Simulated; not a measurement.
NbNF2 in space group P4/mmm (No. 123; Nb on 1a, N on 1b, F on 2f) at seven volumes, DFT-r²SCAN with PAW potentials, shape and atoms relaxed at each. One row is withheld.

| V (Å³/atom) | P (GPa) |
|---|---|
| 14.733 | 15.63 |
| 15.219 | 9.46 |
| 15.705 | ? |
| 16.190 | 0.01 |
| 16.676 | -3.58 |
| 17.162 | -6.63 |
| 17.647 | -9.23 |

Q: Fit the shown pressures and predict the withheld one.

A: P = (3/2)B₀(x^(7/2) − x^(5/2))[1 + (3/4)(B′ − 4)(x − 1)] with x = (V₀/V)^(2/3). Least squares on the six rows gives V₀ = 16.193 Å³/atom, B₀ = 132 GPa, B′ = 4.81. At V = 15.705, x = 1.0206 and P = 4.35 GPa. The run itself gave 4.29 GPa.

The start of the workflow was typed in or built on a structure type; neither database checked (COD, Materials Project) lists it. Whether it is the stable phase at ambient conditions was not checked. Symmetry was held in the r²SCAN relaxation; whether a distortion lowers the energy is not shown. The runs at the four smallest volumes, the withheld one among them, ended with small opposed moments of about 0.1 μB on Nb and N. The cell computed holds one Nb atom, so no antiferromagnetic order between Nb atoms was within reach. Other orbital occupations within this spin state were not tried.

Potentials: the earlier of the program's two PAW sets.
